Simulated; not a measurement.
TaC (zinc blende, F-43m), PBEsol (plane waves, PAW), all energies at zero smearing, with the estimated change up to a 700 eV cutoff added, with one set of potentials and settings (totals compare only within such a set). Cell of 2 atoms (1 Ta, 1 C): -10054.222 eV.

| element | reference phase | E (eV/atom) |
|---|---|---|
| Ta | Im-3m, 1 atoms in the cell | -9807.4091 |
| C | P6_3/mmc, 4 atoms in the cell | -246.6953 |

Formation energy per atom, worked out: (-10054.222 − 1×(-9807.4091) − 1×(-246.6953))/2 = -0.059 eV/atom (-6 kJ per mol of atoms), at 0 K, without zero-point energy or fitted corrections.

The start of the workflow was typed in or built on a structure type; neither database checked (COD, Materials Project) lists it. It is not the phase usual at ambient conditions (space group No. 225). The PBEsol relaxation kept the symmetry of its start; of distortions, only those at the zone centre were tested. The run is not spin-polarised. The references are the lowest solids computed at this level, not always the standard phases. Spin–orbit coupling is left out wherever it is not named.

Potentials: the earlier of the program's two PAW sets. The files were generated under PBE; for other functionals the program regenerates the frozen cores, and for LDA and PBEsol the local potential too.
